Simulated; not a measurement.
CsI (CsCl type), relaxed and computed with several functionals (plane waves, PAW). Much of their spread follows the volume that each gives.

```csv
functional,V (Å³/atom),B₀ by P(V) fit (GPa)
PBE,50.81,9.9
LDA,42.63,17.0
PBEsol,45.78,12.8
r²SCAN,49.01,?
```

Problem. Fit a straight line to ln B₀ against ln V and predict the withheld value.

Solution. Least squares on the 3 shown rows: ln B₀ = -3.03 × ln V + (14.178), with a scatter of 3 %. For r²SCAN this gives 10.9. The run itself gave 12.1, outside the scatter: the line misses something about this case.

All cells were relaxed under the symmetry of their starts (and spin orders); stability against distortions was not tested throughout. Spin–orbit coupling is left out wherever it is not named.

Potentials: the later of the program's two PAW sets.

The program is a plane-wave DFT code.
